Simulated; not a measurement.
Relaxed Mg$_{2}$Si (antifluorite type, space group Fm-3m):

```
CELL_PARAMETERS angstrom
      0.00000     3.16274     3.16274
      3.16274     0.00000     3.16274
      3.16274     3.16274     0.00000
ATOMIC_POSITIONS crystal
  Si 0.00000 0.00000 0.00000
  Mg 0.25000 0.25000 0.25000
  Mg 0.75000 0.75000 0.75000
```

All values below come from PBEsol (plane waves to 420 eV, PAW, scalar-relativistic). k mesh 10×10×10 (Γ-centred), Fermi-Dirac smearing 0.05 eV. As the smearing reaches across the gap at some points, energies and forces of such displacements shift with the k mesh and the smearing. Mg2Si was relaxed with its symmetry unable to fall. The PAW data are the program's earlier set.

One atom of the cell was then moved (with its periodic images), all else fixed, and the forces (eV/Å) came out as:

```json
[
 {"atom": "Si1", "Fx": "0.203", "Fy": "0.203", "Fz": "-0.050"},
 {"atom": "Mg2", "Fx": "-0.336", "Fy": "-0.336", "Fz": "0.050"},
 {"atom": "Mg3", "Fx": "0.133", "Fy": "0.133", "Fz": "0.000"}
]
```

Which atom was moved, and by which vector (Å)?

Mg2, by (0.08, 0.08, 0.00), 0.11 Å in all.

(A displaced cell: forces are minus the slopes of the energy, force constants its curvatures, and phonons follow from these.)
